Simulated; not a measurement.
BaGaSiH:
```xyz
4
Lattice="4.2103 0.0000 0.0000 -2.1052 3.6462 0.0000 0.0000 0.0000 5.0327" Properties=species:S:1:pos:R:3 pbc="T T T"
Ba     0.0000     0.0000     5.0267
Ga     2.1052     1.2154     2.7046
Si     0.0000     2.4308     2.2999
H      2.1052     1.2154     4.4313
```

Cartesian axes are those of the cell as given.

**Question.** Give the high-frequency dielectric tensor and the Born effective charge tensors of the independent atoms from DFPT, LDA in a plane-wave PAW code.

**Answer.** 
ε∞:
```
18.9  0.00  0.00
0.00  18.9  0.00
0.00  0.00  14.7
```
Z* of atom 1 (Ba), rows: field, columns: displacement, in e:
```
1.80  0.00  0.00
0.00  1.80  0.00
0.00  0.00  2.18
```
Z* of atom 2 (Ga), rows: field, columns: displacement, in e:
```
1.98  0.00  0.00
0.00  1.98  0.00
0.00  0.00  1.56
```
Z* of atom 3 (Si), rows: field, columns: displacement, in e:
```
-2.39   0.00   0.00
 0.00  -2.39   0.00
 0.00   0.00  -2.06
```
Z* of atom 4 (H), rows: field, columns: displacement, in e:
```
-1.38   0.00   0.00
 0.00  -1.38   0.00
 0.00   0.00  -1.69
```

Space group P3m1. The first step of the workflow began from a Materials Project structure, measured or hypothetical; the Crystallography Open Database files this formula in space group No. 156, but the cells were not matched. Whether it is the stable phase at ambient conditions was not checked. Symmetry was held in the LDA relaxation; phonons on a q-mesh show no instability. Scalar-relativistic: spin–orbit coupling is off unless named, which matters more the heavier the elements.

Potentials: the later of the program's two PAW sets.
